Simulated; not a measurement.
SiS$_{2}$:
Space group Ibam (No. 72); a = 5.413 Å, b = 9.551 Å, c = 5.527 Å, α = 90.00°, β = 90.00°, γ = 90.00°

| atom | site | symmetry | x | y | z |
|---|---|---|---|---|---|
| S | 8j | ..m | 0.2168 | 0.1194 | 0.0000 |
| Si | 4a | 222 | 0.0000 | 0.0000 | 0.2500 |
(The calculation used a cell of 6 atoms; values per cell refer to that cell.)

Relaxed at zero pressure with DFT-PBE+D3(BJ) with PAW potentials.

The volume is raised by 3 % and shape and atoms relax at that volume. What pressure results, and how do the axes share the change?

-0.3 GPa; a 1.4 %, b 1.3 %, c 0.2 %; the energy rises by 1 meV/atom.

The gap sampled on the k-mesh is 2.62 eV before. And after?

2.68 eV.

Give the new structure.


Space group Ibam (No. 72); a = 5.4903 Å, b = 9.6757 Å, c = 5.5405 Å, α = β = γ = 90.00°

| atom | site | symmetry | x | y | z |
|---|---|---|---|---|---|
| S | 8j | ..m | 0.2133 | 0.1180 | 0.0000 |
| Si | 4a | 222 | 0.0000 | 0.0000 | 0.2500 |

The phase is kept; no other phase was compared at this pressure.

The cell was relaxed with PBE+D3(BJ) under the symmetry of its start.

Potentials: the later of the program's two PAW sets.
